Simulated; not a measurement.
### Question
Monolayer MnN$_{4}$Si$_{2}$ (MA2Z4 (octahedral core, outer Z over the far inner Z)-type, C2/m in the vacuum cell, 14 atoms) is relaxed with DFT-PBE with PAW potentials. What in-plane lattice and thickness result?

### Answer
a = 2.913 Å, b = 5.024 Å; 6.64 Å between the outermost nuclei.

Band gap: 0.75 eV (indirect). Valence-band maximum: off the standard path, at k = (0.172, 0.219, 0.000). Conduction-band minimum: at Y. Ionisation potential (Kohn–Sham): 5.90 eV. Electron affinity (Kohn–Sham): 5.15 eV. Electron effective mass, in the valley at Y: 0.22 along x, 17 along y (mₑ). Hole effective mass, in the valley off the standard path, at k = (0.172, 0.219, 0.000): 1.5 along x, 1.1 along y (mₑ). Magnetic order: antiferromagnetic. Net moment: 0.00 μB per atom.

The layer was typed in or built on a layer type; whether it exists free-standing was not checked. The cell was relaxed with PBE under the symmetry of its start, as lowered by the spin order; its stability against distortions is not shown here. Magnetic state: antiferromagnetic, chosen from 3 collinear starts compared on coarse meshes (ties went to the first, and starts can fall back to one state), not a proven ground state. No Hubbard U is applied. Point labels and valley counts follow the cell and symmetry of the run, lower than the named group.

Potentials: the later of the program's two PAW sets.
